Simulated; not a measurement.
PaBi in the rocksalt structure

Computed with an electronic-structure code (plane waves, PAW, 420 eV cutoff): PBE, scalar-relativistic, collinear spin, Γ-centred 10×10×10 mesh, 0.05 eV Gaussian smearing; PAW files: the program's generated set soft_2.

```
CELL_PARAMETERS angstrom
0.00000 3.15623 3.15623
3.15623 0.00000 3.15623
3.15623 3.15623 0.00000
ATOMIC_POSITIONS crystal
Pa 0.50000 0.50000 0.50000
Bi 0.00000 0.00000 0.00000
```

The cell was built from a prototype; rock salt is the usual structure of such lanthanide and actinide compounds.

Magnetic state: non-magnetic, site spin moments none.

Cell and atoms are those of this level's equilibrium.

The cell has space group Fm-3m (read at 0.01 Å). In it the stress is 0.00, 0.00, 0.00, 0.00, 0.00, 0.00 GPa and the largest force component 0.000 eV/Å. Each change below starts from this cell, without further relaxation. Stress is in GPa, positive in compression, in the order xx, yy, zz, yz, xz, xy; energies are counted from the cell above and are free energies with the smearing's entropy, which match forces and stress in a metal.

Problem. One atom was moved along a Cartesian axis, and these forces appeared. Which atom, and about how far?
```tsv
atom	Fx (eV/Å)	Fy	Fz
Pa1	0.000	1.631	0.000
Bi2	0.000	-1.631	0.000
```

Solution. Atom 2 (Bi) is moved by 0.20 Å along y; the energy changes by 158.3 meV per cell. Moving the other atom the opposite way is the same thing.

Problem. What happens when atom 2 (Bi) is moved by 0.02 Å along y?

Solution. The energy changes by 1.5 meV per cell, and the force on it along the shift is -0.154 eV/Å (−F/u = 7.68 eV/Å²). Stress: 0.00, 0.03, 0.00, 0.00, 0.00, 0.00.
```tsv
atom	Fx (eV/Å)	Fy	Fz
Pa1	0.000	0.154	0.000
Bi2	0.000	-0.154	0.000
```
In a harmonic crystal the energy would rise by −½F·u = ½ × 7.68 × 0.02² eV = 1.5 meV, which matches.

Problem. What stress follows from an engineering strain of -2 % in yy, atoms carried along?

Solution. 0.22, 4.83, 0.22, 0.00, 0.00, 0.00 GPa; the energy changes by 18.1 meV per cell.
The change of the stress over the strain gives a clamped-atom stiffness of about 241 GPa for this component, a secant value that lies under the elastic constant in tension and over it in compression, by several per cent for each per cent of strain.
In a harmonic crystal the energy would rise by V(½Cε² − σ₀ε), with σ₀ the stress of the unstrained cell, = 18.9 meV, close to the run's value; the rest has the sign of the anharmonic part, which a secant stiffness overstates.

Problem. A single strain component, atoms carried along, gave the stress 0.00, -0.01, 0.00, 0.00, -0.35, 0.00. Which component, and about how large?

Solution. An engineering strain of 3 % in xz; the energy changes by 2.1 meV per cell.

Problem. All atoms and the cell are disturbed at random:
```
CELL_PARAMETERS angstrom
0.01553 3.18443 3.17615
3.18402 0.03860 3.15308
3.17848 3.15582 0.04414
ATOMIC_POSITIONS crystal
Pa 0.51832 0.51042 0.48905
Bi 0.98168 0.98958 0.01095
```
Give the energy change, the stress and the forces.

Solution. 148.4 meV per cell; stress -1.18, 0.44, 3.96, -0.50, -0.05, -0.03 GPa.
```tsv
atom	Fx (eV/Å)	Fy	Fz
Pa1	0.011	-0.384	-1.534
Bi2	-0.011	0.384	1.534
```

Problem. All atoms and the cell are disturbed at random:
```xyz
2
Lattice="-0.0007 3.1200 3.0612 3.1524 -0.0157 3.0762 3.1851 3.1677 -0.0485" Properties=species:S:1:pos:R:3 pbc="T T T"
Pa    3.1104    3.1876    2.9618
Bi    0.0580   -0.0516    0.0827
```
Give the energy change, the stress and the forces.

Solution. 239.8 meV per cell; stress 0.36, 1.30, 7.54, 0.81, -0.65, 0.28 GPa.
```
atom  Fx (eV/Å)      Fy      Fz
 Pa1      0.791  -0.778   1.603
 Bi2     -0.791   0.778  -1.603
```

Scalar-relativistic only: spin–orbit splittings of the heavy atoms' levels are missing.

Timing: 7 timed runs behind this (inputs of 2 atoms) needed 13 s to 2.2 min of wall time each (median 21 s), on 2 threads (processor not recorded). The program was a development build.
